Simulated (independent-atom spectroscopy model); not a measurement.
# X-ray fluorescence of ZnSiH₁₂O₆F₆

Material: ZnSiH₁₂O₆F₆, density 2.017 g/cm³ (from a DFT-relaxed cell). Calculated with the Sherman equation for a thick sample under monochromatic light: primary fluorescence only, ideal detector. Only a fixed set of main lines is modelled (Kα, Kβ; from Sc Lℓ, Lη, Lα, Lβ1-4,6,15, Lγ1-3; from Gd Mα and Mβ, which are rough), and Siegbahn partners within 80 eV are merged at their weighted mean. Lines under 1 keV or 0.3 % are left out.

Input settings:

```yaml
task: "xrf"
elements: ["Zn", "Si", "H", "O", "F"]
counts: [1, 1, 12, 6, 6]
density: 2.017   # g/cm^3
photon_energy: 12.0   # keV
incidence_angle: 45   # deg
take_off_angle: 45   # deg
```

Conditions: 12 keV photons, incidence 45°, take-off 45° from the surface.

```
energy (keV)  assignment  relative intensity  depth (μm)
       8.631    Zn Kα1,2               100.0          62
       9.572    Zn Kβ1,3                15.2          68
```

The depth is the 1/e sampling depth of each line in this geometry.

No peak is listed for Si, H, O, F: its lines are not excited, lie outside the range or fall under the cut.
